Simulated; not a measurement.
PdF₄, in the lowest among the structures calculated here: Fdd2 (No. 43), oF40; a = 9.2166 Å, b = 9.3102 Å, c = 5.9466 Å, α = β = γ = 90.00°; Pd 8a (0.000, 0.000, 0.262); F 16b (0.143, 0.152, 0.725); F 16b (0.144, 0.153, 0.256). The numbers are results of PBEsol (plane waves to 420 eV, PAW, scalar-relativistic), not measurements. Element references, the lowest calculated here: Pd (Fm-3m), F (R-3m, a generated molecular cell); gases are represented by their molecular solids.

Total energies (eV/atom, σ → 0; comparable only within this code, potentials and settings):

```json
[
 {"phase": "PdF4 (Fdd2)", "E (eV/atom)": "-2020.638"},
 {"phase": "Pd (Fm-3m)", "E (eV/atom)": "-6906.648"},
 {"phase": "F (R-3m)", "E (eV/atom)": "-797.657"}
]
```

Q: What is the formation energy of this Fdd2 form of PdF4 from the elements?

A: E_f = -2020.638 − [1 × (-6906.648) + 4 × (-797.657)] / 5 = -1.18 eV/atom (-5.9 eV per formula unit).

Static energies, no anion corrections, no zero-point energy. Values are rounded to 0.01 eV/atom. The compounds carry no spin polarisation.
